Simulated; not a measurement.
The relaxed structure here is a generated cell of WS2: the first start was made by placing the elements on the sites of a structure type, and the end was not matched to a known phase here, so it may be hypothetical. Known forms of WS2 include space group No. 194.

One stationary structure of WS$_{2}$. Level of theory: PBEsol (plane waves to 420 eV, PAW, scalar-relativistic).

```cif
data_S4W2
_chemical_formula_sum 'W2 S4'
_space_group_name_H-M_alt 'P 1'
_space_group_IT_number 1
_cell_length_a 5.83127
_cell_length_b 5.83127
_cell_length_c 3.17378
_cell_angle_alpha 90.000
_cell_angle_beta 90.000
_cell_angle_gamma 90.000
loop_
_space_group_symop_operation_xyz
  'x, y, z'
loop_
_atom_site_label
_atom_site_type_symbol
_atom_site_fract_x
_atom_site_fract_y
_atom_site_fract_z
_atom_site_occupancy
W1 W 0.50000 0.50000 0.50000 1
W2 W 0.00000 0.00000 0.00000 1
S1 S 0.78546 0.78546 0.50000 1
S2 S 0.28546 0.71454 0.00000 1
S3 S 0.71454 0.28546 0.00000 1
S4 S 0.21454 0.21454 0.50000 1
```

### Question
Find the space group and the Wyckoff positions (tolerance 0.01 Å).

### Answer
Space group P4₂/mnm (No. 136); a = 5.831 Å, b = 5.831 Å, c = 3.174 Å, α = 90.00°, β = 90.00°, γ = 90.00°

| atom | site | symmetry | x | y | z |
|---|---|---|---|---|---|
| W | 2a | m.mm | 0.0000 | 0.0000 | 0.0000 |
| S | 4g | m.2m | 0.2145 | 0.2145 | 0.5000 |

This is the rutile type.

### Question
Give the shortest distances between elements (the closest pairs, up to four, under 3.6 Å).

### Answer
S–W 2.35 Å; W–W 3.17 Å; S–S 3.17 Å.

The volume per atom is 17.99 Å³. The band gap comes out as zero (metallic). The density of states at the Fermi level is about 0.53 states/eV/atom (0.05 eV Fermi–Dirac broadening, 8×8×15 k-mesh).

No spin polarisation in the result.

The run could not lower the symmetry of its start; a shaken copy of this end point relaxes with PBEsol to Pnnm (No. 58), 0.07 eV/atom lower.
